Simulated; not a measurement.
Cu bilayer (two close-packed atomic planes, P-3m1 in the vacuum cell, 2 atoms) under equal strain ε along x and y, atoms relaxed, r²SCAN+D4 (plane waves, PAW). Strained cells keep 2 atoms and their symmetry: the spacing between the two planes relaxes, but ripples that need a larger cell are not allowed; words on stability below refer to the unstrained layer.

| ε (%) | tension xx (N/m) |
|---|---|
| -4 | -8.10 |
| -2 | -3.39 |
| 0 | -0.01 |
| 2 | ? |
| 4 | 5.07 |

Task: Fit the shown tensions and predict the withheld one.

Result: A parabola gives σ = 0.12 + 163.6ε + (-1006)ε² N/m, whose slope estimates C11 + C12. At ε = 0.02 that is 2.99 N/m. The run itself gave 2.70 N/m.

The layer was typed in or built on a layer type; whether it exists free-standing was not checked. The r²SCAN+D4 relaxation kept the symmetry of its start; its stability against distortions is not shown here. The run is not spin-polarised. The pairwise dispersion correction was not fitted to metals.

Potentials: the later of the program's two PAW sets.
